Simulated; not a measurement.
Crystals of one structure type (Cu3Au type), relaxed and computed with an electronic-structure code at the PBEsol level (PAW).

| crystal | a (Å) | ΔH_f (eV/atom) | highest Γ mode, no LO–TO term (cm⁻¹) | B₀ by P(V) fit (GPa) |
|---|---|---|---|---|
| Ru3W | 3.817 | -0.03 | 192 | 339 |
| TaW3 | 4.042 | 0.47 | 198 | 271 |
| Ir3W | 3.856 | -0.29 | 169 | 381 |
| Pt3W | (withheld) | (withheld) | (withheld) | (withheld) |

### Question
Fill in the missing entries.

### Answer

- Pt3W, a (Å): 3.923
- Pt3W, ΔH_f (eV/atom): -0.06
- Pt3W, highest Γ mode, no LO–TO term (cm⁻¹): 161
- Pt3W, B₀ by P(V) fit (GPa): 306

Constructed cells (a structure type filled with these elements, in neither database checked): Ru3W, Cu3Au type; TaW3, Cu3Au type; Ir3W, Cu3Au type; Pt3W, Cu3Au type. Unstable at this level: TaW3, Cu3Au type. All cells were relaxed under the symmetry of their starts (and spin orders); stability against distortions was not tested throughout. Named crystals with no word on spin ran without spin polarisation. Scalar-relativistic: spin–orbit coupling is off unless named, which matters more the heavier the elements.

Potentials: the earlier of the program's two PAW sets. The files were generated under PBE; for other functionals the program regenerates the frozen cores, and for LDA and PBEsol the local potential too.

Formation energies count from the lowest solids of the elements computed at the same level, not from gases.
